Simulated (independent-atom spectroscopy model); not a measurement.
**Li₂Ti₃O₇: X-ray fluorescence**

Material: Li₂Ti₃O₇, density 3.43 g/cm³ (from a DFT-relaxed cell). Calculated with the Sherman equation for a thick sample under monochromatic light: primary fluorescence only, ideal detector. Only a fixed set of main lines is modelled (Kα, Kβ; from Sc Lℓ, Lη, Lα, Lβ1-4,6,15, Lγ1-3; from Gd Mα and Mβ, which are rough), and Siegbahn partners within 80 eV are merged at their weighted mean. Lines under 1 keV or 0.3 % are left out.

Conditions: 17.479 keV photons, incidence 30°, take-off 60° from the surface.

| energy (keV) | assignment | relative intensity | depth (μm) |
| --- | --- | --- | --- |
| 4.509 | Ti Kα1,2 | 100.0 | 23 |
| 4.932 | Ti Kβ1,3 | 15.8 | 28 |

The depth is the 1/e sampling depth of each line in this geometry.

No peak is listed for Li, O: its lines are not excited, lie outside the range or fall under the cut.
